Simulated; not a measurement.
GaSi: settings compared

Input:

```yaml
crystal:
  lattice:
    - [6.765257, 0.0, 0.0]
    - [0.0, 3.704246, 0.0]
    - [0.0, 0.0, 5.129182]
  atoms:
    - { symbol: Si, position: [0.04, 0.25, 0.63] }
    - { symbol: Si, position: [0.46, 0.75, 0.13] }
    - { symbol: Si, position: [0.54, 0.25, 0.87] }
    - { symbol: Si, position: [0.96, 0.75, 0.37] }
    - { symbol: Ga, position: [0.178, 0.25, 0.124] }
    - { symbol: Ga, position: [0.322, 0.75, 0.624] }
    - { symbol: Ga, position: [0.678, 0.25, 0.376] }
    - { symbol: Ga, position: [0.822, 0.75, 0.876] }
  symmetry: { tolerance: 0.0003 }
kpoints:
  mp_grid: { grid: [3, 5, 4], shift: [0, 0, 0] }
magnetization:
  spin_polarized: false
scf:
  occupations: { method: cold, width: 0.1481 }
hamiltonian:
  pseudopotentials: { kind: paw }
  xc: pbe
basis:
  ecutwfc: 420
output:
  forces: true
  stress: true
  eigenvalues: true
```

Launch command:

```bash
dft run input.yaml --threads 1 --pin off --max-ram 2560MiB --backend cpu --events-out ev --progress --plain --runs-dir out
```

Origin of the cell: a known structure type with other elements, at an estimated volume, so it need not be a known compound.

Output of this run (shortened):

```
Pseudopotentials: kind: paw
Pseudopotential: Si, paw, valence charge 4, recommended cutoff 420 eV (normal), Si.paw
Pseudopotential: Ga, paw, valence charge 13, recommended cutoff 420 eV (normal), Ga.paw
Functional definition: PBE
  exchange = pbe_x(kappa = kappa, mu = beta*pi^2/3)
  correlation = pbe_c(beta = beta)
Crystal: 8 atoms, lattice volume = 128.538 Å³
Basis set: ecut = 420 eV, 2511 PW (Γ), exchange–correlation on 96×50×72 points (8 copies of the dense FFT grid, shifted against one another)
Bands: 42, of which v1, the nominal top of the filled ones, is band 34 counted from 1 (33 counted from 0)
Symmetry: 8 space group operations
Space group: Pnma (ITA 62), of the structure as read, at distance tolerance 1.5e-3 Å
k-points: 18 of 60
[… 4 lines left out …]
Initial density: superposition of atomic densities (neutral atoms: chi_scale 0, normalization atom), corrected by the library's trained network
Functional: x = pbe(κ = 0.804, μ = 0.219515), c = pbe(β = 0.066725)
SCF iter   1: F=—  HF=-17672.596649 eV  Δρ=3.16e-3  dr2=1.51e-2
SCF iter   2: F=—  HF=-17672.590671 eV  S|Δr|=    0.00e0  Δρ=1.89e-3  dr2=5.21e-3
SCF iter   3: F=—  HF=-17672.591038 eV  S|Δr|=    0.00e0  Δρ=1.07e-3  dr2=9.75e-4
SCF iter   4: F=—  HF=-17672.589870 eV  S|Δr|=    0.00e0  Δρ=2.45e-4  dr2=9.14e-5
SCF iter   5: F=—  HF=-17672.589869 eV  S|Δr|=    0.00e0  Δρ=6.60e-5  dr2=4.74e-6
SCF iter   6: F=—  HF=-17672.589869 eV  S|Δr|=    0.00e0  Δρ=1.62e-5  dr2=2.43e-7
SCF iter   7: F=-17672.589869 eV  HF=-17672.589869 eV  S|Δr|=    0.00e0  Δρ=1.88e-6  dr2=3.19e-9
the search or the solves at the SCF's close seem to have found levels that the self-consistency loop had missed (the run counts 1). By its estimate they hold under 1e-12 electrons; where the […]
SCF 1 converged in 7 iterations: F = -17672.589869 eV  dr2 = 3.19e-9
SCF converged after 7 iterations
Stability not checked: this state was not tested for a lower state beside it, because cold or Methfessel-Paxton smearing, or corrected tetrahedra, fill the levels in a way that the test cannot read (fill_not_monotonic; […]
Free energy (F): -17672.589869 eV
Harris-Foulkes:  -17672.589869 eV  (|F-HF|=1.35e-9)
Internal energy: -17672.599828 eV  (E = F + TS)
E sigma→0 (E₀):  -17672.593189 eV
Entropy (-TS):   0.009959 eV (1.245 meV/atom)
Fermi energy:    10.568181 eV
--- Per-component energies (eV) ---
  E_band       = -25.868404
  E_kinetic    = 632.188861
  E_local      = -7771.755333  (includes V_loc(G=0)·N_el)
  E_nonlocal   = 1794.919945
  E_hartree    = 3690.039561
  E_xc         = -505.564797
  E_vxc        = -429.232076  (∫ρ·V_xc dr)
  E_paw        = -9992.614917  (= ΣΔE_a)
  E_vpaw       = -1632.064360  (= ΣTr[D̂ρ^β])
  E_aug_tail   = -0.000390  (compensation charges beyond the density's cutoff)
  E_ewald      = -5519.812758
  E_smearing   = 0.009959  (= −TS)
  Σ components = -17672.589869   (vs F -17672.589869, Δ=0.00e0)
--- Forces (eV/Å), atoms counted from 1 ---
  atom   1  Si     0.510791     0.000000     0.845569
[… 2 lines left out …]
  atom   4  Si    -0.510791    -0.000000    -0.845569
  atom   5  Ga    -0.195307     0.000000    -0.305684
  atom   6  Ga     0.195307    -0.000000    -0.305684
  atom   7  Ga    -0.195307     0.000000     0.305684
  atom   8  Ga     0.195307    -0.000000     0.305684
  max |Σ_I F_I| component: 5.55e-17 eV/Å
--- Stress (GPa, compression-positive) ---
       10.061059       0.000000       0.000000
        0.000000      13.247870       0.000000
        0.000000       0.000000       8.025228
  P = ⅓ Tr σ = 10.4447 GPa (104.447 kbar)
```

The same input was run again with these changes:

1. `scf.mixing.algorithm` default → broyden; `scf.mixing.beta` default → 0.9; `scf.mixing.ndim` default → 4; `kpoints.mp_grid.grid` [3, 5, 4] → [2, 3, 3]
2. `basis.ecutwfc` 420 → "450 eV"; `scf.occupations.method` cold → methfessel_paxton; `scf.occupations.width` 0.1481 → 0.01
3. `scf.occupations.width` 0.1481 → default; `scf.occupations.method` cold → tetrahedron; `basis.ecutrho_ratio` default → 12
4. `magnetization` { spin_polarized: false } → { spin_polarized: true, spin_orbit: true }; `hamiltonian.pseudopotentials` { kind: paw } → { kind: nc }; `scf.max_iter` default → 75; typed moments: none

| run | end | SCF iterations | P (GPa) | max force component (eV/Å) | moment (μB) | ΔE(σ→0) (meV/atom) |
| --- | --- | --- | --- | --- | --- | --- |
| base | converged | 7 | 10.44 | 0.846 | – | 0 |
| 1 | converged | 7 | 11.07 | 0.663 | – | 4.54 |
| 2 | converged | 7 | 10.55 | 0.882 | – | 0.06 |
| 3 | converged | 7 | 10.50 | 0.904 | – | 0.48 |
| 4 | input refused | 0 | – | – | – | – |

Energies are compared only where functional, datasets, charge and starting cell are the same.

Not properties of the system: run 1 (too coarse or loose: `kpoints.mp_grid.grid` = [2, 3, 3]).

Caveats of the base run: the k mesh is coarse if the cell is a metal.

Run 3: forces and stress under tetrahedra may miss the slope of the energy.

Time of the base run: 9.9 s on 1 thread of Intel(R) Xeon(R) Platinum 8259CL CPU @ 2.50GHz (Skylake/Cascade Lake), with other jobs on the host, peak memory 0.49 GiB, from the program's own first density.
